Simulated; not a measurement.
The cell below is in an arbitrary setting: basis, origin, orientation and order of atoms are not standard.

```yaml
crystal:
  lattice:
    - [-3.65224, 2.35233, -3.00246]
    - [-1.75355, 2.41641, -0.61781]
    - [2.33026, -0.70196, -1.83652]
  atoms:
    - { symbol: F, position: [0.28525, 0.53055, 0.29056] }
    - { symbol: Li, position: [0.53525, 0.78055, 0.54056] }
```

Q: What is the symmetry of this crystal? Give space group, standard cell and sites.

A: Cubic, point group -43m, Pearson symbol cF8, zinc blende structure; the primitive cell holds 2 atoms. Sites, in one of the equivalent choices of origin:

Space group F-43m (No. 216); a = b = c = 4.3118 Å, α = β = γ = 90.00°

```tsv
atom	site	symmetry	x	y	z
F	4c	-43m	0.2500	0.2500	0.2500
Li	4a	-43m	0.0000	0.0000	0.0000
```

Relaxed structure: PBEsol, not spin-polarised, no dispersion term. These elements were put into this structure type; it need not be a real phase. (spglib and pymatgen; tolerance 0.01 Å.)
